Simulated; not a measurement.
Formation energies at 0 K from PBEsol in a plane-wave PAW code, against the elements in the same set-up, with no fitted corrections:

```csv
phase,ΔH_f (eV/atom)
"Sn4Au, Ccce (Sn on 16i, Au on 4a)",-0.104
"SnAu, NiAs type",-0.194
```

**Question.** Is SnAu5, R32 (Sn on 3a, Au on 6c, Au on 9e) stable against these phases and the elements? Estimate its formation energy too.

**Answer.** Its ΔH_f is -0.057 eV/atom. The lowest competing mixture is 0.67 Au + 0.33 SnAu (fractions of atoms) at -0.065 eV/atom, so it lies 8 meV/atom above it and is unstable at this level (PBEsol at 0 K, without spin–orbit coupling). In reality SnAu5 is a known low-temperature phase of the Au–Sn system, and so small a margin doesn't settle its stability. The full set behind this holds at least three quarters of the ordered compounds of these elements in the selection from the Crystallography Open Database that was checked; others could change the result.

Standing as an ambient phase not checked: Sn4Au, Ccce (Sn on 16i, Au on 4a); SnAu, NiAs type. All cells were relaxed under the symmetry of their starts (and spin orders); stability against distortions was not tested throughout. Spin–orbit coupling is left out wherever it is not named.

Potentials: the later of the program's two PAW sets.

Formation energies count from the lowest solids of the elements computed at the same level, not from gases.
